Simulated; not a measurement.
Quadrupolar parameters in Na3Sr3GaAs4

The cell is a computed structure from the Materials Project (it need not be an observed phase), taken as it stands.

Space group P6_3mc (No. 186); a = 9.6922, c = 7.6014 Å, γ = 120.00°.

| site | Wyckoff | site symmetry | x | y | z |
| --- | --- | --- | --- | --- | --- |
| Na | 6c | .m. | 0.8636 | 0.7271 | 0.6697 |
| Sr | 6c | .m. | 0.4779 | 0.5221 | 0.4988 |
| Ga | 2b | 3m. | 0.3333 | 0.6667 | 0.8733 |
| As15 | 6c | .m. | 0.1889 | 0.3777 | 0.7781 |
| As18 | 2b | 3m. | 0.3333 | 0.6667 | 0.2178 |

One atom of each set is listed.

All values are calculated (DFT, r2SCAN, plane waves and PAW, scalar-relativistic, 500 eV cutoff, Γ-centred 4×4×4 k-points, Fermi–Dirac smearing 0.02 eV), not measured.

C_Q = eQV_zz/h, which is 24.18 MHz for Q = 1 b and V_zz = 10²¹ V/m²; η = (V_xx − V_yy)/V_zz.

23Na: I = 3/2, Q = 104.0 mb; ⁸⁷Sr: I = 9/2, Q = 305.0 mb; Ga-69: I = 3/2, Q = 171.0 mb; ⁷⁵As: I = 3/2, Q = 311.0 mb. Quadrupole moments are those of Pyykkö's year-2017 table.

(1) Give the quadrupolar parameters of the distinct sites.

Answers

(1) 

```json
{"site": "Na", "atoms": "6", "first shell": "4 As at 2.95–3.33 Å", "V_zz (10²¹ V/m²)": "0.99", "η": "0.88", "C_Q (MHz)": "2.49"}
{"site": "Sr", "atoms": "6", "first shell": "6 As at 3.22–3.58 Å; also 2 Ga at 3.31–3.74 Å, 2 Na at 3.49 Å, 2 Sr at 3.87 Å", "V_zz (10²¹ V/m²)": "-2.59", "η": "0.92", "C_Q (MHz)": "-19.1"}
{"site": "Ga", "atoms": "2", "first shell": "4 As at 2.53–2.62 Å", "V_zz (10²¹ V/m²)": "3.07", "η": "0.00", "C_Q (MHz)": "12.7"}
{"site": "As15", "atoms": "6", "first shell": "1 Ga at 2.53 Å; also 3 Na at 2.95–3.10 Å, 4 Sr at 3.22–3.32 Å", "V_zz (10²¹ V/m²)": "15.21", "η": "0.01", "C_Q (MHz)": "114"}
{"site": "As18", "atoms": "2", "first shell": "1 Ga at 2.62 Å; also 3 Sr at 3.23 Å, 3 Na at 3.33 Å", "V_zz (10²¹ V/m²)": "9.45", "η": "0.00", "C_Q (MHz)": "71.1"}
```

An axis of threefold or higher order runs through Ga and As18, so V_zz lies along it and η is zero. At As15 V_zz points along its bond to Ga (within 2°).

Without spin–orbit coupling (the program notes it for Sr) the gradients can shift by some per cent, and by up to a factor of two, as the program warns. With a gap of 0.8 eV on this mesh, small gradients can still move by 0.1 × 10²¹ V/m² or more as the k-mesh gets denser.

The run behind this (22 atoms in its input) took 3.2 min of wall time on one thread of Intel Xeon 6975P-C (Granite Rapids). The command was `dft run input.yaml --threads 1 --pin off --max-ram 2560MiB --backend cpu --events-out ev --progress --plain --runs-dir out`. The host was shared, and the program was a development build.
